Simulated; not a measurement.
MgZnO$_{2}$ in space group R-3m (No. 166; Mg on 3a, Zn on 3b, O on 6c) at seven volumes, PBEsol (plane waves, PAW), shape and atoms relaxed at each. One row is withheld.

| V (Å³/atom) | P (GPa) | gap on the k-mesh (eV) |
|---|---|---|
| 8.668 | 19.78 | 3.24 |
| 8.954 | 12.10 | 3.01 |
| 9.240 | 5.56 | 2.79 |
| 9.525 | -0.01 | 2.58 |
| 9.811 | ? | ? |
| 10.097 | -8.81 | 2.21 |
| 10.383 | -12.27 | 2.04 |

Task: Fit the shown pressures and predict the withheld one.

Result: P = (3/2)B₀(x^(7/2) − x^(5/2))[1 + (3/4)(B′ − 4)(x − 1)] with x = (V₀/V)^(2/3). Least squares on the six rows gives V₀ = 9.525 Å³/atom, B₀ = 171 GPa, B′ = 4.30. At V = 9.811, x = 0.9805 and P = -4.75 GPa. The run itself gave -4.76 GPa.

Task: Do the same for the gap.

Result: A parabola in y = ln(V/V₀) gives E_g = 2.58 + (-6.6)y + (4)y² eV; at y = 0.0296 that is 2.39 eV. The run gave 2.39 eV.

The first step of the workflow began from a Materials Project structure, measured or hypothetical; the Crystallography Open Database copy checked does not list it. With Mg and Zn taken as one species the cell has the higher symmetry Fm-3m, so it may be an ordered model of a mixed-site phase. Whether it is the stable phase at ambient conditions was not checked. The cell was relaxed with PBEsol under the symmetry of its start; of distortions, only those at the zone centre were tested.

Potentials: the later of the program's two PAW sets.
